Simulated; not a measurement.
LuN (rock salt, Fm-3m) under volume change, PBE (plane waves, PAW), scaled uniformly.

```csv
V (Å³/atom),E − E(relaxed) (meV/atom),P (GPa)
12.284,67.9,19.37
12.689,28.6,11.93
13.094,6.8,5.50
13.499,0.0,-0.01
13.904,6.1,-4.75
14.309,23.5,-8.83
14.714,50.3,-12.33
```

**Question.** What does a third-order Birch–Murnaghan fit give for V₀, B₀ and B′?

**Answer.** V₀ = 13.50 Å³/atom, B₀ = 170 GPa, B′ = 4.0.

The workflow started from an entry of the Crystallography Open Database (COD). Its standing as an ambient phase is unchecked. Symmetry was held in the PBE relaxation; whether a distortion lowers the energy is not shown. Scalar-relativistic: spin–orbit coupling is off unless named, which matters more the heavier the elements.

Potentials: the later of the program's two PAW sets.
